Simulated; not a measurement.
CoPtAu in space group P3m1 (No. 156; Co on 1a, Pt on 1b, Au on 1c), the unnamed program at the PBEsol level (PAW), all energies at zero smearing, with the estimated change up to a 700 eV cutoff added, with one set of potentials and settings (totals compare only within such a set). Cell of 3 atoms (1 Co, 1 Pt, 1 Au): -30486.928 eV.

```json
[
 {"element": "Co", "reference phase": "P6_3/mmc, 2 atoms in the cell, spin-polarised", "E (eV/atom)": "-5093.0002"},
 {"element": "Pt", "reference phase": "Fm-3m, 1 atoms in the cell", "E (eV/atom)": "-12385.3838"},
 {"element": "Au", "reference phase": "Fm-3m, 1 atoms in the cell", "E (eV/atom)": "-13008.8416"}
]
```

Formation energy per atom, worked out: (-30486.928 − 1×(-5093.0002) − 1×(-12385.3838) − 1×(-13008.8416))/3 = 0.099 eV/atom (10 kJ per mol of atoms), at 0 K, without zero-point energy or fitted corrections.

The start of the workflow was typed in or built on a structure type; neither database checked (COD, Materials Project) lists it. Its standing as an ambient phase is unchecked. The PBEsol relaxation kept the symmetry of its start; whether a distortion lowers the energy is not shown. The final state is ferromagnetic, the only order run, not a proven ground state. The references are the lowest solids computed at this level, not always the standard phases. Scalar-relativistic: spin–orbit coupling is off unless named, which matters more the heavier the elements.

Potentials: the earlier of the program's two PAW sets. The files were generated under PBE; for other functionals the program regenerates the frozen cores, and for LDA and PBEsol the local potential too.
